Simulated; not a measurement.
**A decomposition energy, worked out: Ti3As4**

Method: DFT PBE, scalar-relativistic, plane waves, PAW. All cells share a 420 eV cutoff and Γ-centred k meshes spaced at most about 0.3 Å⁻¹ (about 0.25 or finer for metals, 2π included). No spin polarisation.

The zero of energy is the elements' standard structures at the same level; no fitted shifts are applied.

These are static total energies at zero pressure. The reference form of As is held partly by dispersion forces, which this level lacks.

A trial structure of Ti3As4 (reached from: ordered vacancies on the cation sites of zinc blende; relaxed: space group P-4m2 (No. 115), a = 4.051 Å, c = 9.517 Å) has a formation energy of -0.305 eV/atom. At its composition the lowest mixture among the elements and 4 reference phases computed alike (others may be missing) consists of these:

| phase | source | ΔE_f (eV/atom) |
| --- | --- | --- |
| As (solid) | element | -0.001 |
| TiAs (P6_3/mmc) | Materials Project | -0.930 |

The lowest database cell of As (-0.001) lies slightly below the reference, hence the non-zero entry.

Question: Write the balanced decomposition and find its energy per atom, per formula unit and per mole of formula units.

Answer: Balancing Ti and As gives Ti3As4 → As + 3 TiAs. The left side holds 7 atoms, and the products take 1/7 (As) and 6/7 (TiAs) of them. The mixture therefore lies at 1/7 × (-0.001) + 6/7 × (-0.930) = -0.797 eV/atom. The reaction energy is -0.797 − (-0.305) = -0.492 eV/atom. Times 7 atoms that is -3.444 eV per Ti3As4, and times 96.485 it is -332 kJ per mole of Ti3As4. Decomposition is downhill, so the trial structure is unstable against this mixture.
